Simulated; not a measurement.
CaAl₂O₄ in space group P6_3 (No. 173; Pearson symbol hP42) at seven volumes, r²SCAN in a plane-wave PAW code, shape and atoms relaxed at each. One row is withheld.

```
V (Å³/atom)  P (GPa)  gap on the k-mesh (eV)
-----------  -------  ----------------------
11.616          9.51                    5.33
11.999             ?                       ?
12.382          2.65                    5.09
12.765          0.00                    4.97
13.148         -2.24                    4.83
13.530         -4.14                    4.70
13.913         -5.75                    4.56
```

Problem. Fit the shown pressures and predict the withheld one.

Solution. P = (3/2)B₀(x^(7/2) − x^(5/2))[1 + (3/4)(B′ − 4)(x − 1)] with x = (V₀/V)^(2/3). Least squares on the six rows gives V₀ = 12.765 Å³/atom, B₀ = 81.2 GPa, B′ = 4.57. At V = 11.999, x = 1.0421 and P = 5.79 GPa. The run itself gave 5.79 GPa.

Problem. Do the same for the gap.

Solution. A parabola in y = ln(V/V₀) gives E_g = 4.97 + (-4.3)y + (-5)y² eV; at y = -0.0619 the fit, before its coefficients are rounded, gives 5.21 eV. The run gave 5.22 eV.

The workflow started from a Materials Project entry (that database holds measured and hypothetical structures alike); the Crystallography Open Database copy checked does not list it. COD files the formula under space group No. 14, so this cell is another polymorph or a model. Its standing as an ambient phase is unchecked. Symmetry was held in the r²SCAN relaxation; its stability against distortions is not shown here.

Potentials: the earlier of the program's two PAW sets. The files were generated under PBE; for other functionals the program regenerates the frozen cores, and for LDA and PBEsol the local potential too.
